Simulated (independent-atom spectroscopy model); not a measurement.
**X-ray reflectivity of TiSi₂ / LiNbO₃ / La₂O₃ / Be / SrTiO₃**

Simulated: specular X-ray reflectivity by Parratt recursion with Névot-Croce roughness and Henke factors; no beam divergence or background; θ is the grazing angle of incidence, not 2θ. Photon energy 17479.3 eV; layers from the top.

```
 layer  density (g/cm³)  thickness (nm)  roughness of its top (nm)
 TiSi₂              3.5            8.63                       0.14
LiNbO₃             4.64            40.9                       0.79
 La₂O₃             6.04            15.3                        0.6
    Be             1.62            31.7                       0.41
SrTiO₃             5.12       substrate                       0.15
```

```
θ (°)  log₁₀ R
 0.06    -0.01
 0.07    -0.01
 0.08    -0.01
 0.09    -0.01
  0.1    -0.01
 0.11    -0.02
 0.12    -0.02
 0.13    -0.04
 0.14    -1.49
 0.15    -0.98
 0.16    -0.62
 0.17    -1.00
 0.18    -0.86
 0.19    -1.42
  0.2    -2.22
 0.21    -1.84
 0.22    -1.55
 0.23    -1.86
 0.24    -1.35
 0.25    -1.58
 0.26    -2.55
 0.27    -2.31
 0.28    -1.81
 0.29    -3.35
  0.3    -1.83
 0.31    -3.06
 0.32    -2.25
 0.33    -2.86
 0.34    -2.83
 0.35    -2.66
 0.36    -2.11
 0.37    -3.04
 0.38    -2.60
 0.39    -3.23
  0.4    -3.12
 0.41    -3.01
 0.42    -2.57
 0.43    -3.62
 0.44    -2.65
 0.45    -3.81
```

The reflectivity stays below one half from 0.14° on. Away from its ends the grid shows 11 minima deeper than 0.02 in log₁₀ R, and log₁₀ R is -3.8 at 0.45°. Above the critical angle this step would barely resolve the fastest fringes.
